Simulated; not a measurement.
A distorted cell of hypothetical SnSe2 (rutile):

```xyz
6
Lattice="6.2221 0.0000 0.0000 0.0000 6.2221 0.0000 0.0000 0.0000 3.9661" Properties=species:S:1:pos:R:3 pbc="T T T"
Sn     0.0000     0.0000     0.0000
Sn     3.1111     3.1111     1.9830
Se     1.9095     1.9095     0.0000
Se     5.0205     1.2016     1.9830
Se     1.2016     5.0205     1.9830
Se     4.3127     4.3127     0.0000
```

Computed with r2SCAN (plane waves to 500 eV, PAW, scalar-relativistic). k mesh 7×7×12 (Γ-centred), Fermi-Dirac smearing 0.05 eV. The energy includes the smearing's −TS. Stress and pressure are positive under compression. As the atoms are clamped, bonds stretch with the cell, which overstates energies and stresses. With partly filled bands, the response to shear is sensitive to the k mesh, so small differences along c/a are uncertain. At this level the bands of SnSe2 touch or barely overlap. SnSe2 was placed on the rutile prototype; in this space group it isn't among the measured cells at hand, so it is a hypothetical phase, unless it forms under other conditions; the measured ambient cells at hand have space group No. 164. SnSe2 was relaxed with its symmetry unable to fall.

### Question
What is the stress tensor (GPa)?

### Answer
```
    5.5      0.0      0.0
    0.0      5.5      0.0
    0.0      0.0      5.5
```
The pressure, a third of the trace, is 5.5 GPa.

### Question
It is the relaxed cell deformed to V/V₀ = 0.920, (c/a)/(c/a)₀ = 1.040, c along z, fractional positions held. What is its energy relative to the relaxed cell?

### Answer
35 meV/atom.

(Under strain, the slope of the energy per volume gives the stress and its curvature an elastic modulus.)
